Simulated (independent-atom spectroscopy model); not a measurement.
Simulated: specular X-ray reflectivity by Parratt recursion with Névot-Croce roughness and Henke factors; no beam divergence or background; θ is the grazing angle of incidence, not 2θ. Photon energy 8047.8 eV (λ = 1.5406 Å).

Question: A film of Be lies on SiO₂ (density 2.2 g/cm³, roughness 0.13 nm). What thickness, density and surface roughness give this curve?

```tsv
θ (°)	log₁₀ R
0.1	0.00
0.15	0.00
0.2	-0.02
0.25	-1.91
0.3	-2.81
0.35	-2.32
0.4	-2.28
0.45	-2.39
0.5	-2.60
0.55	-2.90
0.6	-3.34
0.65	-3.94
0.7	-4.19
0.75	-3.86
0.8	-3.66
0.85	-3.62
0.9	-3.68
0.95	-3.85
1	-4.13
1.05	-4.56
1.1	-5.07
1.15	-4.90
1.2	-4.57
1.25	-4.41
1.3	-4.37
1.35	-4.44
1.4	-4.62
1.45	-4.92
1.5	-5.40
1.55	-5.74
1.6	-5.38
1.65	-5.08
1.7	-4.94
1.75	-4.92
1.8	-5.01
1.85	-5.21
1.9	-5.56
1.95	-6.08
2	-6.18
2.05	-5.75
2.1	-5.48
2.15	-5.37
2.2	-5.38
2.25	-5.49
2.3	-5.72
2.35	-6.12
2.4	-6.70
2.45	-6.49
2.5	-6.06
2.55	-5.83
2.6	-5.74
2.65	-5.77
2.7	-5.91
2.75	-6.18
2.8	-6.66
2.85	-7.23
2.9	-6.74
2.95	-6.34
3	-6.14
3.05	-6.08
```

Answer: The curve was made with thickness 10.1 nm, density 1.66 g/cm³ and roughness 0.21 nm. In a fit the fringe spacing fixes the thickness, the fringe contrast the density (the film is lighter than the substrate, whose critical angle can dominate), and the decay at high angle the roughness. Three successive clear minima on this grid, from 2° to 2.85°, give λ/(2Δsin θ) ≈ 10 nm without a refraction correction.
